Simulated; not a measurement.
Question: Name crystals whose computed values (PBE (plane waves, PAW)) fall in these windows: highest Γ mode, no LO–TO term (cm⁻¹) 630 to 750; G_Hill (GPa) 78 to 110.

Answer: 

```tsv
crystal	highest Γ mode, no LO–TO term (cm⁻¹)	G_Hill (GPa)
Ti3AlC, anti-perovskite	680	95.3
```
Others may fit too.

Standing as an ambient phase not checked: Ti3AlC, anti-perovskite. The cell was relaxed under the symmetry of its start. Rows with no word on spin ran without spin polarisation.

Potentials: the later of the program's two PAW sets.
